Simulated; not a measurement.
**LaRu₂Si₂ (ThCr2Si2-type structure)**

Computed with an electronic-structure code (plane waves, PAW, 500 eV cutoff): r²SCAN, scalar-relativistic, no spin polarisation, Γ-centred 10×10×10 mesh, 0.05 eV Gaussian smearing; PAW files: the program's generated set soft_2.

```
CELL_PARAMETERS angstrom
-2.11438 2.11438 5.00052
2.11438 -2.11438 5.00052
2.11438 2.11438 -5.00052
ATOMIC_POSITIONS crystal
La 0.00000 0.00000 0.00000
Ru 0.75000 0.25000 0.50000
Ru 0.25000 0.75000 0.50000
Si 0.35827 0.35827 0.00000
Si 0.64173 0.64173 0.00000
```

The database's entry of this formula in the relaxed cell's space group, I4/mmm, has axes of 4.220 × 4.220 × 9.951 Å and 17.72 Å³/atom (1983), the relaxed one 4.229 × 4.229 × 10.001 Å and 17.88.

The run above is the reference. The same cell was run again with other input settings; several of them aren't fit for production, so the rows show the settings' effect and aren't properties of the material.

```tsv
keys changed	outcome	ΔE (meV/atom)	P (GPa)	gap on the mesh (eV)	cell moment (μB)	largest force component (eV/Å)	SCF iterations	rough core-seconds	new warnings
none (reference)	converged	0.0	-0.1	metal	–	0.002	–	–	–
hamiltonian.xc: "r2scan" → "pbesol"; kpoints.mp_grid.shift: [0.5, 0.5, 0.5]	converged	–	-3.2	metal	–	0.147	7	40	–
scf.convergence.dr2_threshold: 1e-08; kpoints.mp_grid.grid: [10, 10, 10] → [3, 3, 3]	converged	-3.7	-0.4	metal	–	0.207	8	12	stress scf threshold loose
hamiltonian.xc: "r2scan" → "pbe"; scf.lower_state_search: "off"	converged	–	1.7	metal	–	0.330	6	40	–
hamiltonian.hubbard: {"sites": [{"species": "La", "l": "f", "u_eff": 5.0}], "double_counting": "amf"}	converged	–	-0.1	metal	–	0.002	10	110	filled band counts differ across k points
scf.algorithm: "direct_min"	converged	0.0	-0.1	metal	–	0.002	7	300	–
basis.xc_grid: 4	converged	0.0	-0.1	metal	–	0.002	9	70	–
```

ΔE is the energy with the smearing extrapolated to zero. It is left out where the change alters the Hamiltonian or the spin treatment. The varied runs start from atomic densities (corrected by the program's trained start where that serves), with the default search for lower states unless a row changes it.

(1) What happens with these changes: scf.occupations.method: "gaussian" → "fermi_dirac"; scf.occupations.width: 0.05 → 0.01?

Answer:

(1) outcome converged, ΔE (meV/atom) 0.0, P (GPa) -0.1, gap on the mesh (eV) metal, largest force component (eV/Å) 0.001, SCF iterations 9, rough core-seconds 70.

Changing scf.algorithm only steers the path to self-consistency, so the energy stays within 0.5 meV/atom.

2 further runs (cut off, refused for memory, with changed atoms or starts, or in doubt) are left out.

Of the reference: Scalar-relativistic only: spin–orbit splittings of the heavy atoms' levels are missing. The cell is a metal with an odd number of electrons, and spin polarisation wasn't tried.

Hardware for the timed runs behind this: 4 threads of Arm Neoverse N1. The hosts were shared with other jobs. The program was a development build.
